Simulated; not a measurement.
Crystals of one space group, with the same sites and like axis ratios (P4/nmm), relaxed and computed with DFT-PBEsol with PAW potentials.

```
crystal  a (Å)  V (Å³/atom)  spin order and moments (μB)  highest Γ mode, no LO–TO term (cm⁻¹)  B₀ by P(V) fit (GPa)  ΔH_f (eV/atom)
-------  -----  -----------  ---------------------------  ------------------------------------  --------------------  --------------
Cr2C     3.077         8.88             moments vanished                                   577                   334            0.15
Zr2C     3.602        14.93           not spin-polarised                                   412                   169           -0.01
Hf2C     3.584        14.55           not spin-polarised                                   417                   178            0.10
Ta2C       ___          ___           not spin-polarised                                   ___                   ___             ___
```

Task: What belongs in the gaps?

Result: 
- Ta2C, a (Å): 3.485
- Ta2C, V (Å³/atom): 13.09
- Ta2C, highest Γ mode, no LO–TO term (cm⁻¹): 460
- Ta2C, B₀ by P(V) fit (GPa): 268
- Ta2C, ΔH_f (eV/atom): 0.31

Constructed cells (a structure type filled with these elements, in neither database checked): Cr2C, P4/nmm (Cr on 2a, Cr on 2c, C on 2c); Zr2C, P4/nmm (Zr on 2a, Zr on 2c, C on 2c); Hf2C, P4/nmm (Hf on 2a, Hf on 2c, C on 2c); Ta2C, P4/nmm (Ta on 2a, Ta on 2c, C on 2c). Began spin-polarised and lost the moments: Cr2C, P4/nmm (Cr on 2a, Cr on 2c, C on 2c). All cells were relaxed under the symmetry of their starts (and spin orders); stability against distortions was not tested throughout. Rows with no word on spin ran without spin polarisation. Spin–orbit coupling is left out wherever it is not named.

Potentials: the earlier of the program's two PAW sets. The files were generated under PBE; for other functionals the program regenerates the frozen cores, and for LDA and PBEsol the local potential too.

Formation energies count from the lowest solids of the elements computed at the same level, not from gases.
